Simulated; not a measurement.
A geometry of AlNi3 away from equilibrium: step 8 of the relaxation of a generated cell, AlNi3 placed in the AFLOW prototype A3B_hP4_191_bc_a (as in Li3N). These are PBEsol (plane waves to 420 eV, PAW, scalar-relativistic) values and carry that method's errors. Γ-centred k-mesh 10×10×9 on the run's cell (coarser than for final values), Fermi–Dirac smearing 0.05 eV.

```
CELL_PARAMETERS angstrom
      4.02489     0.00000     0.00000
     -2.01245     3.48566     0.00000
      0.00000     0.00000     4.29683
ATOMIC_POSITIONS crystal
  Ni 0.00000 0.00000 0.50000
  Ni 0.33333 0.66667 0.00000
  Ni 0.66667 0.33333 0.00000
  Al 0.00000 0.00000 0.00000
```
Spin-polarised start, with parallel moments on Ni.

Which atoms carry the largest force, and which way does it point?

No atom: all forces are below 0.005 eV/Å; only the cell is out of equilibrium.

What is the pressure?

+3.7 GPa, compression positive.

How much energy per atom can still be gained by relaxing?

0.01 eV/atom; the path ends in P6/mmm (No. 191) (AFLOW prototype A3B_hP4_191_bc_a (as in Li3N)).

No spin polarisation in the result: the starting moments vanished. A magnetic state may lie lower.

The run could not lower the symmetry of its start; a shaken copy of this end point relaxes with PBEsol to Pmma (No. 51), 1.16 eV/atom lower.

The end of the path is a generated cell of AlNi3: the first start was made by placing the elements on the sites of a structure type, and the end was not matched to a known phase here, so it may be hypothetical. Known forms of AlNi3 include space group No. 221.
